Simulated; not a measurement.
Input:

Input:
```yaml
crystal:
  lattice:
    - [1.4671841942, 0.8470791895, 7.701168544]
    - [-1.4671841942, 0.8470791895, 7.701168544]
    - [0.0, -1.6941583789, 7.701168544]
  atoms:
    - { symbol: Al, position: [0.0343936154, 0.0343936154, 0.0343936154] }
    - { symbol: N, position: [0.1202774284, 0.1202774284, 0.1202774284] }
    - { symbol: Ge, position: [0.4934611884, 0.4934611884, 0.4934611884] }
    - { symbol: Si, position: [0.6019007679, 0.6019007679, 0.6019007679] }
kpoints:
  mp_grid: { grid: [16, 16, 16] }
basis: { xc_grid: 2 }
hamiltonian:
  xc: pbesol
  pseudopotentials: { paw: { folder: ./paw }, kind: paw }
scf:
  occupations: { method: gaussian, width: 0.05 }
relax:
  f_tol: 0.002
  max_steps: 60
  cell: { stress_tol: 0.015 }
output: { eigenvalues: true }
```

Output (shortened):

```
basis.fft_grid_basis auto: the FFT boxes are laid along the combinations [[1, 0, -1], [0, 1, -1], [0, 0, 1]] of the cell's own vectors, 2.934, 2.934 and 7.885 …
Pseudopotential: Al, paw, valence charge 3
Pseudopotential: N, paw, valence charge 5
Pseudopotential: Ge, paw, valence charge 14
Pseudopotential: Si, paw, valence charge 4
Functional definition: PBEsol
Crystal: 4 atoms, lattice volume = 57.427 Å³
Basis set: ecut = 420 eV, 1111 PW (Γ), FFT grids on a1−a3, a2−a3, a3, exchange–correlation on 40×40×108 points (8 copies of the dense FFT grid, shifted against one another)
Bands: 17, of which v1, the nominal top of the filled ones, is band 13 counted from 1 (12 counted from 0)
Symmetry: 6 space group operations
Space group: R3m (ITA 160), of the structure as read, at distance tolerance 3.9e-5 Å
k-points: 417 of 4096 (time reversal used)
SCF 1 converged in 9 iterations: F = -5777.650438 eV  dr2 = 3.16e-8
relax step   1: F+E_penalty+E_count = -5777.65043841 eV  Δ(F+E_penalty+E_count) = +0.000e0 eV  max|allowed force component| = 6.134e-2 eV/Å  Δτ_max = 0.0000 Å  P = -0.067 GPa  Ω = 57.427 Å³  (9 SCF iters, dr2 threshold 1.00e-7 eV, accepted)
Crystal: 4 atoms, lattice volume = 57.330 Å³
SCF 2 converged in 6 iterations: F = -5777.652921 eV  dr2 = 7.59e-9
relax step   2: F+E_penalty+E_count = -5777.65292062 eV  Δ(F+E_penalty+E_count) = -2.482e-3 eV  max|allowed force component| = 3.067e-2 eV/Å  Δτ_max = 0.0117 Å  P = -0.038 GPa  Ω = 57.330 Å³  energy of the carried Pulay correction = +7.918e-5 eV  (6 SCF …
Crystal: 4 atoms, lattice volume = 57.151 Å³
SCF 3 converged in 6 iterations: F = -5777.653459 eV  dr2 = 5.31e-9
relax step   3: F+E_penalty+E_count = -5777.65345880 eV  Δ(F+E_penalty+E_count) = -5.382e-4 eV  max|allowed force component| = 1.409e-2 eV/Å  Δτ_max = 0.0091 Å  P = +0.104 GPa  Ω = 57.151 Å³  energy of the carried Pulay correction = +2.266e-4 eV  (6 SCF …
Crystal: 4 atoms, lattice volume = 57.198 Å³
SCF 4 converged in 6 iterations: F = -5777.653480 eV  dr2 = 6.78e-10
relax step   4: F+E_penalty+E_count = -5777.65347992 eV  Δ(F+E_penalty+E_count) = -2.112e-5 eV  max|allowed force component| = 1.622e-2 eV/Å  Δτ_max = 0.0023 Å  P = +0.018 GPa  Ω = 57.198 Å³  energy of the carried Pulay correction = +1.879e-4 eV  (6 SCF …
Crystal: 4 atoms, lattice volume = 57.213 Å³
SCF 5 converged in 6 iterations: F = -5777.653485 eV  dr2 = 4.60e-11
relax step   5: F+E_penalty+E_count = -5777.65348519 eV  Δ(F+E_penalty+E_count) = -5.266e-6 eV  max|allowed force component| = 1.064e-2 eV/Å  Δτ_max = 0.0014 Å  P = -0.007 GPa  Ω = 57.213 Å³  energy of the carried Pulay correction = +1.755e-4 eV  (6 SCF …
Crystal: 4 atoms, lattice volume = 57.204 Å³
SCF 6 converged in 6 iterations: F = -5777.653492 eV  dr2 = 1.21e-10
relax step   6: F+E_penalty+E_count = -5777.65349201 eV  Δ(F+E_penalty+E_count) = -6.826e-6 eV  max|allowed force component| = 1.108e-2 eV/Å  Δτ_max = 0.0013 Å  P = +0.007 GPa  Ω = 57.204 Å³  energy of the carried Pulay correction = +1.827e-4 eV  (6 SCF …
Crystal: 4 atoms, lattice volume = 57.210 Å³
SCF 7 converged in 7 iterations: F = -5777.653493 eV  dr2 = 1.89e-12
relax step   7: F+E_penalty+E_count = -5777.65349318 eV  Δ(F+E_penalty+E_count) = -7.990e-6 eV  max|allowed force component| = 1.630e-3 eV/Å  Δτ_max = 0.0006 Å  P = -0.001 GPa  Ω = 57.210 Å³  energy of the carried Pulay correction = +1.779e-4 eV  (7 SCF iters, accepted)
Crystal: 4 atoms, lattice volume = 57.210 Å³
SCF 8 converged in 7 iterations: F = -5777.653342 eV  dr2 = 7.30e-13
relax step   8: F+E_penalty+E_count = -5777.65334236 eV  Δ(F+E_penalty+E_count) = +1.508e-4 eV  max|allowed force component| = 1.733e-3 eV/Å  Δτ_max = 0.0000 Å  P = -0.005 GPa  Ω = 57.210 Å³  stress off target by 1.55e-2 GPa  SCF on the basis re-selected at …
Crystal: 4 atoms, lattice volume = 57.204 Å³
SCF 9 converged in 6 iterations: F = -5777.653348 eV  dr2 = 1.29e-11
relax step   9: F+E_penalty+E_count = -5777.65334778 eV  Δ(F+E_penalty+E_count) = -5.420e-6 eV  max|allowed force component| = 8.471e-4 eV/Å  Δτ_max = 0.0004 Å  P = +0.004 GPa  Ω = 57.204 Å³  energy of the carried Pulay correction = +4.863e-6 eV  (6 SCF …
Crystal: 4 atoms, lattice volume = 57.204 Å³
SCF 10 converged in 6 iterations: F = -5777.653344 eV  dr2 = 1.22e-12
relax step  10: F+E_penalty+E_count = -5777.65334384 eV  Δ(F+E_penalty+E_count) = +3.939e-6 eV  max|allowed force component| = 8.461e-4 eV/Å  Δτ_max = 0.0000 Å  P = +0.004 GPa  Ω = 57.204 Å³  stress off target by 5.33e-3 GPa  SCF on the basis re-selected at …
SCF converged after 6 iterations
Free energy (F): -5777.653344 eV
Harris-Foulkes:  -5777.653344 eV  (|F-HF|=0.00e0)
Internal energy: -5777.651575 eV  (E = F + TS)
E sigma→0 (E₀):  -5777.652460 eV
Entropy (-TS):   -0.001768 eV (-0.442 meV/atom)
Fermi energy:    10.003466 eV
--- Per-component energies (eV) ---
  E_band       = -109.068961
  E_kinetic    = 284.451144
  E_local      = -3781.570813  (includes V_loc(G=0)·N_el)
  E_nonlocal   = 289.281586
  E_hartree    = 1817.945612
  E_xc         = -223.641933
  E_vxc        = -217.751453  (∫ρ·V_xc dr)
  E_paw        = -3051.101275  (= ΣΔE_a)
  E_vpaw       = -319.371640  (= ΣTr[D̂ρ^β])
  E_aug_tail   = 0.000946  (compensation charges beyond the density's cutoff)
  E_ewald      = -1114.013579
  E_core_change = 0.996736  (= ΣΔE_core)
  E_smearing   = -0.001768  (= −TS)
  E_closure    =  0.000000  (closes the sum)
  Σ components = -5777.653344   (vs F -5777.653344, Δ=0.00e0)
--- Forces (eV/Å), atoms counted from 1 ---
  atom   1  Al     0.00000000     0.00000000    -0.00032874
  atom   2  N      0.00000000     0.00000000    -0.00044045
  atom   3  Ge     0.00000000     0.00000000     0.00084580
  atom   4  Si     0.00000000     0.00000000    -0.00007777
  max |Σ_I F_I| component: 1.16e-6 eV/Å
--- Stress (GPa, compression-positive) ---
        0.002768       0.000000       0.000000
        0.000000       0.002768       0.000000
        0.000000       0.000000       0.005330
  P = ⅓ Tr σ = 0.0036 GPa (0.036 kbar)
--- Band table (eV; the first three rows and the last of 417) ---
  k-point 0: bands = ["-15.7907", "-15.7907", "-15.7121", "-15.6306", "-15.6306", "-9.0207", "-1.6657", "-0.5058", "4.8546", "5.3772", "6.8933", "6.8933", "12.2285", "13.3327", "16.5737", "16.5737", "17.8181"]
  k-point 1: bands = ["-15.7946", "-15.7862", "-15.7078", "-15.6339", "-15.6312", "-8.9517", "-1.5874", "-0.4244", "4.8489", "5.4014", "6.6774", "6.8174", "12.3120", "13.4857", "15.8244", "16.3818", "17.1302"]
  k-point 2: bands = ["-15.8057", "-15.7733", "-15.6964", "-15.6427", "-15.6329", "-8.7475", "-1.3547", "-0.1829", "4.7413", "5.2825", "6.4609", "6.6090", "12.3674", "13.7142", "14.5070", "15.8389", "15.8716"]
  k-point 416: bands = ["-15.7907", "-15.7907", "-15.7121", "-15.6306", "-15.6306", "-9.0180", "-2.0847", "0.8990", "2.1432", "6.8936", "6.8936", "8.6432", "9.8141", "14.2055", "16.4748", "16.4748", "18.0711"]
--- Relaxed structure (8 steps of the walk, 7 accepted, 2 SCFs on fresh bases) ---
  F+E_penalty+E_count = -5777.65334384 eV   max|allowed force component| = 8.461e-4 eV/Å   (the final SCF, on the basis selected at the relaxed cell)
  cell:  # Å, volume = 57.2043 Å³
    - [1.4713595347820705, 0.8494898234976599, 7.627822800482944]
    - [-1.4713595347820705, 0.8494898234976599, 7.627822800482944]
    - [-3.5684551784280713e-19, -1.698979646945795, 7.62782280048846]
  atoms:
    - { symbol: Al, position: [0.033503549336889205, 0.033503549336889205, 0.033503549336889205] }
    - { symbol: N, position: [0.12008471530148994, 0.12008471530148994, 0.12008471530148997] }
    - { symbol: Ge, position: [0.4935525457049752, 0.4935525457049752, 0.49355254570497525] }
    - { symbol: Si, position: [0.6028921897566455, 0.6028921897566455, 0.6028921897566456] }
```

Cost: around 6 core-minutes (rough) on shared cores.

The start of the workflow was typed in or built on a structure type; neither database checked (COD, Materials Project) lists it. Whether it is the stable phase at ambient conditions was not checked. The PBEsol relaxation kept the symmetry of its start; its stability against distortions is not shown here. Scalar-relativistic: spin–orbit coupling is off unless named, which matters more the heavier the elements.

Potentials: the earlier of the program's two PAW sets. The files were generated under PBE; for other functionals the program regenerates the frozen cores, and for LDA and PBEsol the local potential too.

The program is a plane-wave DFT code.
